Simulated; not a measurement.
Each is relaxed and computed with DFT-PBE with PAW potentials. Which alone has a direct gap?
A) AlSiCN, R3m (Al on 3a, N on 3a, Si on 3a, C on 3a)
B) AlN, rock salt
C) LuAlN2, Pna2_1 (Lu on 4a, Al on 4a, N on 4a, N on 4a)
D) Si3N4, P6_3/m (Si on 6h, N on 2d, N on 6h)

C, LuAlN2, Pna2_1 (Lu on 4a, Al on 4a, N on 4a, N on 4a). LuAlN2: gap 2.91 eV (direct); AlSiCN: gap 0.07 eV (indirect); AlN: gap 4.44 eV (indirect); Si3N4: gap 4.25 eV (indirect). Typed or built starts, not in the databases checked: LuAlN2, Pna2_1 (Lu on 4a, Al on 4a, N on 4a, N on 4a); AlSiCN, R3m (Al on 3a, N on 3a, Si on 3a, C on 3a). Not the usual ambient phase: AlN, rock salt. All cells were relaxed under the symmetry of their starts (and spin orders); stability against distortions was not tested throughout. Scalar-relativistic: spin–orbit coupling is off unless named, which matters more the heavier the elements.

Potentials: the earlier of the program's two PAW sets.
